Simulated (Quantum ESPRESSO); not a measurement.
Electric field gradients in Ba2H3I (changed cell)

```
Ba2H3I
1.0
    4.58176     0.00000     0.00000
   -2.29088     3.96792     0.00000
    0.00000     0.00000     7.95716
Ba H I
2 3 1
Cartesian
  2.29088   1.32264   5.45494
  0.00000   2.64528   2.50221
  2.29088   1.32264   2.82214
  0.00000   2.64528   5.13502
  0.00000   0.00000   3.97858
  0.00000   0.00000   0.00000
```
The cell was made here from a computed Materials Project entry: strained by -2 % along the unique axis and by +1 % across it, atoms relaxed (PBE without dispersion, pw.x of a modified build of Quantum ESPRESSO, symmetry kept). The parent is Ba2H3I in P-3m1; whether this form has been observed was not checked. Stability against distortions was not tested.

Computed: field gradients by the PAW reconstruction of the field gradient on a scalar-relativistic PBE ground state (Quantum ESPRESSO, JTH datasets), 30 Ha, k-mesh 6×6×3 through Γ.

```csv
site,site symmetry,Vzz (10²¹ V/m²),η_Q,∣C_Q∣ (MHz)
"Ba (atoms 1, 2)",3m,5.00,0.00,29.6 (¹³⁷Ba)
"H1 (atoms 3, 4)",3m,under 0.2,–,under 0.013 (²H)
H2 (atom 5),-3m,under 0.2,–,under 0.013 (²H)
I (atom 6),-3m,4.89,0.00,82.3 (¹²⁷I)
```

Quadrupole moments taken as inputs (sizes, barn, from the tables of PySCF and pymatgen): ¹³⁷Ba 0.245, ²H 0.00286, ¹²⁷I 0.696.

Principal values are ordered |Vxx| ≤ |Vyy| ≤ |Vzz|, η = (Vxx − Vyy)/Vzz, and C_Q = eQVzz/h is given by its size. Cores are frozen. Ba, I had no test against all-electron runs. Spin–orbit coupling is left out, a limit on Ba, I.
